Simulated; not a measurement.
Values for one crystal, relaxed and computed with PBE (plane waves, PAW); other levels are named.

| Item | Value |
|---|---|
| Volume per atom | 19.99 Å³ |
| Electronic character | metallic (no gap) |
| Density of states at the Fermi level | 1.2 states/eV per atom (mean over ±0.08 eV) |
| Pressure derivative B′ | 4.7 |
| Formation energy from the elements (no fitted shifts) | 0.21 eV/atom |
| Bulk modulus (Birch–Murnaghan fit) | 145 GPa |
| Gap with spin–orbit coupling | none (metallic) |

Question: Which compound is it?
A. BiTe, rock salt
B. Te2Pt, P-3m1 (Te on 2d, Pt on 1a)
C. AlN, CsCl type
D. TaTe, CsCl type

Answer: D, TaTe, CsCl type

Space group Pm-3m (CsCl type). The start of the workflow was typed in or built on a structure type; neither database checked (COD, Materials Project) lists it. Whether it is the stable phase at ambient conditions was not checked. The cell was relaxed with PBE under the symmetry of its start; its stability against distortions is not shown here. The run is not spin-polarised. Its formation energy is positive at this level, so the cell may be metastable or incomplete. With an odd number of electrons in the cell and no spin polarisation, the count alone makes it a metal. The references are the lowest solids computed at this level, not always the standard phases. Spin–orbit coupling is left out wherever it is not named.

Potentials: the earlier of the program's two PAW sets.
